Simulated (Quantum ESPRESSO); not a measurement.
## Mo3WS7 (input and log of a self-consistent run)

A calculation, not a measurement. The program is pw.x of Quantum ESPRESSO 7.5 (plane-wave density functional theory). The cell is made up: 11 atoms on a layered 2H lattice with one site empty, with randomly drawn elements, strain and displacements, not relaxed. PseudoDojo standard norm-conserving files (v0.5 for PBE, v0.4.1 for LDA and PBEsol) set the functional; there is no spin polarisation, spin-orbit coupling or dispersion term, and the masses in the input are unused placeholders. A spin-polarised start on this cell or one of its family kept no moment above 0.05 Bohr magneton at the same smearing; a narrower smearing was not tried.

Input:

```
&control calculation='scf', pseudo_dir='./dojo.nc.sr.pbe.v0_5.standard.upf', outdir='./o', disk_io='low', tprnfor=.true., tstress=.true. /
&system ibrav=0, nat=11, ntyp=3, nbnd=59, ecutwfc=79.96652505, nosym=.true., tot_charge=0,
 occupations='smearing', smearing='fd', degauss=0.0073498644
/
&electrons conv_thr=7.350e-09, electron_maxstep=60, /
ATOMIC_SPECIES
Mo 1.0 Mo.upf
S 1.0 S.upf
W 1.0 W.upf
CELL_PARAMETERS angstrom
3.1571 0.0451 -0.0241
0.0782 5.4543 0.021
-0.0956 0.048 12.5249
ATOMIC_POSITIONS angstrom
Mo -0.0511 1.8107 3.084
Mo 1.4579 0.9583 9.3589
W 1.6156 4.5888 3.0898
Mo 0.0047 3.669 9.4047
S -0.068 1.9142 7.7579
S -0.094 1.9115 10.9599
S 1.567 0.8712 1.5447
S 1.5839 0.8973 4.7101
S 1.5277 4.6066 7.8435
S 1.4842 4.5948 10.9763
S 0.0833 3.5506 1.5711
K_POINTS automatic
9 6 4 1 1 1
```

The log is shortened where brackets say so; the opening notice, blank lines, dates and the lines on written files are dropped, and the path of the files is cut. It prints rydbergs, bohrs and kilobars, and counts compression as positive stress.

```
     Program PWSCF v.7.5
     Parallel version (MPI & OpenMP), running on       4 processor cores
     Number of MPI processes:                 4
     Threads/MPI process:                     1
     [start-up lines left out]
     bravais-lattice index     =            0
     lattice parameter (alat)  =       5.9668  a.u.
     unit-cell volume          =    1455.0475 (a.u.)^3
     number of atoms/cell      =           11
     number of atomic types    =            3
     number of electrons       =        98.00
     number of Kohn-Sham states=           59
     kinetic-energy cutoff     =      79.9665  Ry
     charge density cutoff     =     319.8661  Ry
     scf convergence threshold =      7.3E-09
     mixing beta               =       0.7000
     number of iterations used =            8  plain     mixing
     Exchange-correlation= PBE
                           (   1   4   3   4   0   0   0)
     [axes and pseudopotential details left out]
   Cartesian axes
     site n.     atom                  positions (alat units)
         1        Mo     tau(   1) = (  -0.0161836   0.5734575   0.9767177  )
         2        Mo     tau(   2) = (   0.4617240   0.3034982   2.9640089  )
         3        W      tau(   3) = (   0.5116683   1.4532952   0.9785546  )
         4        Mo     tau(   4) = (   0.0014885   1.1619901   2.9785140  )
         5        S      tau(   5) = (  -0.0215359   0.6062364   2.4569645  )
         6        S      tau(   6) = (  -0.0297703   0.6053813   3.4710534  )
         7        S      tau(   7) = (   0.4962765   0.2759133   0.4892140  )
         8        S      tau(   8) = (   0.5016288   0.2841793   1.4917115  )
         9        S      tau(   9) = (   0.4838300   1.4589325   2.4840744  )
        10        S      tau(  10) = (   0.4700533   1.4551954   3.4762474  )
        11        S      tau(  11) = (   0.0263815   1.1244922   0.4975750  )
     number of k points=   108  Fermi-Dirac smearing, width (Ry)=  0.0073
     Number of k-points >= 100: set verbosity='high' to print them.
     Dense  grid:   140509 G-vectors     FFT dimensions: (  36,  60, 135)
     Estimated max dynamical RAM per process >     661.22 MB
     Estimated total dynamical RAM >       2.48 GB
     Initial potential from superposition of free atoms
     starting charge      97.9950, renormalised to      98.0000
     Starting wfcs are   68 randomized atomic wfcs
     total cpu time spent up to now is       12.3 secs
     per-process dynamical memory:   578.5 Mb
     Self-consistent Calculation
     iteration #  1     ecut=    79.97 Ry     beta= 0.70
     Davidson diagonalization with overlap
     ethr =  1.00E-02,  avg # of iterations =  2.2
     total cpu time spent up to now is       42.6 secs
     total energy              =    -726.96121772 Ry
     estimated scf accuracy    <       1.60589206 Ry
     iteration #  2     ecut=    79.97 Ry     beta= 0.70
     Davidson diagonalization with overlap
     ethr =  1.64E-03,  avg # of iterations =  7.5
     total cpu time spent up to now is       90.1 secs
     total energy              =    -723.84757999 Ry
     estimated scf accuracy    <      38.16987665 Ry
     iteration #  3     ecut=    79.97 Ry     beta= 0.70
     Davidson diagonalization with overlap
     ethr =  1.64E-03,  avg # of iterations =  9.6
     total cpu time spent up to now is      137.7 secs
     total energy              =    -724.61666321 Ry
     estimated scf accuracy    <      86.12880691 Ry
     iteration #  4     ecut=    79.97 Ry     beta= 0.70
     Davidson diagonalization with overlap
     ethr =  1.64E-03,  avg # of iterations =  5.8
     total cpu time spent up to now is      169.1 secs
     total energy              =    -727.81915596 Ry
     estimated scf accuracy    <       0.80910508 Ry
     iteration #  5     ecut=    79.97 Ry     beta= 0.70
     Davidson diagonalization with overlap
     ethr =  8.26E-04,  avg # of iterations =  4.9
     total cpu time spent up to now is      201.3 secs
     total energy              =    -727.89002792 Ry
     estimated scf accuracy    <       0.59968395 Ry
     [iterations 6 to 17 left out]
     iteration # 18     ecut=    79.97 Ry     beta= 0.70
     Davidson diagonalization with overlap
     ethr =  8.40E-09,  avg # of iterations =  1.8
     total cpu time spent up to now is      614.3 secs
     total energy              =    -727.94315150 Ry
     estimated scf accuracy    <       0.00000034 Ry
     iteration # 19     ecut=    79.97 Ry     beta= 0.70
     Davidson diagonalization with overlap
     ethr =  3.49E-10,  avg # of iterations =  5.2
     total cpu time spent up to now is      650.3 secs
     total energy              =    -727.94315163 Ry
     estimated scf accuracy    <       0.00000015 Ry
     iteration # 20     ecut=    79.97 Ry     beta= 0.70
     Davidson diagonalization with overlap
     ethr =  1.49E-10,  avg # of iterations =  2.1
     total cpu time spent up to now is      678.7 secs
     total energy              =    -727.94315164 Ry
     estimated scf accuracy    <       0.00000006 Ry
     iteration # 21     ecut=    79.97 Ry     beta= 0.70
     Davidson diagonalization with overlap
     ethr =  5.83E-11,  avg # of iterations =  2.0
     total cpu time spent up to now is      705.6 secs
     total energy              =    -727.94315164 Ry
     estimated scf accuracy    <       0.00000005 Ry
     iteration # 22     ecut=    79.97 Ry     beta= 0.70
     Davidson diagonalization with overlap
     ethr =  4.96E-11,  avg # of iterations =  2.0
     total cpu time spent up to now is      730.2 secs
     End of self-consistent calculation
     Number of k-points >= 100: set verbosity='high' to print the bands.
     the Fermi energy is     9.9775 ev
!    total energy              =    -727.94315164 Ry
     estimated scf accuracy    <          4.8E-09 Ry
     smearing contrib. (-TS)   =      -0.00387433 Ry
     internal energy E=F+TS    =    -727.93927732 Ry
     The total energy is F=E-TS. E is the sum of the following terms:
     one-electron contribution =    -399.76291650 Ry
     hartree contribution      =     236.16066809 Ry
     xc contribution           =    -138.95531719 Ry
     ewald contribution        =    -425.38171171 Ry
     convergence has been achieved in  22 iterations
     Forces acting on atoms (cartesian axes, Ry/au):
     atom    1 type  1   force =     0.02954669   -0.01941221    0.05575147
     atom    2 type  1   force =     0.02650695    0.03468121    0.00581778
     atom    3 type  3   force =     0.01988603   -0.04253513    0.00867297
     atom    4 type  1   force =    -0.06850722    0.01622252   -0.01017833
     atom    5 type  2   force =    -0.01275231   -0.02298969    0.02776136
     atom    6 type  2   force =    -0.00007133   -0.03850330   -0.00810802
     atom    7 type  2   force =    -0.00993260    0.00429096   -0.02474790
     atom    8 type  2   force =    -0.01654167    0.00507469   -0.02749047
     atom    9 type  2   force =     0.01598590   -0.00085286   -0.01320350
     atom   10 type  2   force =     0.03865454    0.01078314   -0.00443062
     atom   11 type  2   force =    -0.02277497    0.05324068   -0.00984474
     Total force =     0.154735     Total SCF correction =     0.000339
     Computing stress (Cartesian axis) and pressure
          total   stress  (Ry/bohr**3)                   (kbar)     P=       -4.80
  -0.00012014  -0.00007502   0.00010736          -17.67      -11.04       15.79
  -0.00007502  -0.00005113  -0.00011418          -11.04       -7.52      -16.80
   0.00010736  -0.00011418   0.00007329           15.79      -16.80       10.78
     init_run     :     11.70s CPU     12.26s WALL (       1 calls)
     electrons    :    713.52s CPU    717.96s WALL (       1 calls)
     forces       :      5.88s CPU      5.95s WALL (       1 calls)
     stress       :     20.90s CPU     21.43s WALL (       1 calls)
     [timing details left out]
     PWSCF        :  12m32.21s CPU  12m38.06s WALL
     JOB DONE.
```

In other units: free energy -9904.171 eV for the cell, pressure -0.48 GPa, largest force component 1.761 eV/Å. A rerun of a related cell, with the same atoms placed differently, at a cutoff of 1377 eV and k mesh 11 x 8 x 6 moved values by no more than 0.003 eV in energy, 0.02 GPa in stress and 0.002 eV/Å in force.